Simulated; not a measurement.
The start is a relaxed GeS cell with every coordinate shifted by Gaussian noise of σ = 0.1 Å. Cell shape, volume and atoms are optimised at zero target pressure with PBEsol (plane waves to 420 eV, PAW, scalar-relativistic). The first steps use a coarse 3×6×6 k-mesh.

Starting cell:
```
CELL_PARAMETERS angstrom
     10.29383     0.00000     0.00000
      0.00000     3.66266     0.00000
      0.00000     0.00000     4.15286
ATOMIC_POSITIONS crystal
  Ge 0.11543 0.23451 0.14163
  Ge 0.36555 0.73831 0.60176
  Ge 0.87204 0.77306 0.83496
  Ge 0.62170 0.25772 0.40265
  S  0.83539 0.23707 0.51526
  S  0.62187 0.73461 0.02149
  S  0.13938 0.73309 0.52153
  S  0.35023 0.27110 0.02843
```

Problem. What pressure does the first self-consistent step give?

Solution. +2.8 GPa (positive: the cell is compressed).

Problem. How much energy is released per atom?

Solution. 0.09 eV/atom.

Problem. Does it find its way back to the structure it was made from?

Solution. The parent structure is recovered, Pnma (No. 62).

The end point of the relaxation:

```cif
data_Ge4S4
_chemical_formula_sum 'Ge4 S4'
_space_group_name_H-M_alt 'Pnma'
_space_group_IT_number 62
_space_group_name_Hall '-P 2ac 2n'
_cell_length_a 10.29248
_cell_length_b 3.66249
_cell_length_c 4.15262
_cell_angle_alpha 90.000
_cell_angle_beta 90.000
_cell_angle_gamma 90.000
loop_
_atom_site_label
_atom_site_type_symbol
_atom_site_symmetry_multiplicity
_atom_site_Wyckoff_symbol
_atom_site_fract_x
_atom_site_fract_y
_atom_site_fract_z
_atom_site_occupancy
Ge1 Ge 4 c 0.11928 0.75000 0.37986 1
S1 S 4 c 0.14772 0.25000 0.99509 1
```

Final values are on a 4×9×8 k-mesh of the relaxed cell. No spin polarisation in the result.
